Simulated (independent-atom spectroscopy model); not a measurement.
## X-ray reflectivity of WSe₂ / Fe / GaAs

Simulated: specular X-ray reflectivity by Parratt recursion with Névot-Croce roughness and Henke factors; no beam divergence or background; θ is the grazing angle of incidence, not 2θ. Photon energy 8047.8 eV; layers from the top.

```csv
layer,density (g/cm³),thickness (nm),roughness of its top (nm)
WSe₂,8.24,9.42,0.14
Fe,7.24,12.6,0.61
GaAs,5.32,substrate,0.92
```

(θ (°), log₁₀ R): (0.090, -0.01), (0.130, -0.02), (0.170, -0.03), (0.210, -0.04), (0.250, -0.05), (0.290, -0.07), (0.330, -0.11), (0.370, -0.26), (0.410, -0.77), (0.450, -1.14), (0.490, -1.27), (0.530, -1.72), (0.570, -1.89), (0.610, -1.76), (0.650, -1.88), (0.690, -2.18), (0.730, -2.34), (0.770, -2.28), (0.810, -2.35), (0.850, -2.60), (0.890, -2.85), (0.930, -2.81), (0.970, -2.75), (1.010, -2.84), (1.050, -3.01), (1.090, -3.09), (1.130, -3.05), (1.170, -3.07), (1.210, -3.20), (1.250, -3.36), (1.290, -3.43), (1.330, -3.42), (1.370, -3.45), (1.410, -3.54), (1.450, -3.63), (1.490, -3.64), (1.530, -3.63), (1.570, -3.67), (1.610, -3.75), (1.650, -3.83), (1.690, -3.88), (1.730, -3.90), (1.770, -3.95), (1.810, -4.02), (1.850, -4.07), (1.890, -4.09), (1.930, -4.10), (1.970, -4.14), (2.010, -4.18), (2.050, -4.22)

The reflectivity stays below one half from 0.41° on. Away from its ends the grid shows 4 minima deeper than 0.02 in log₁₀ R, and log₁₀ R is -4.2 at 2.05°.
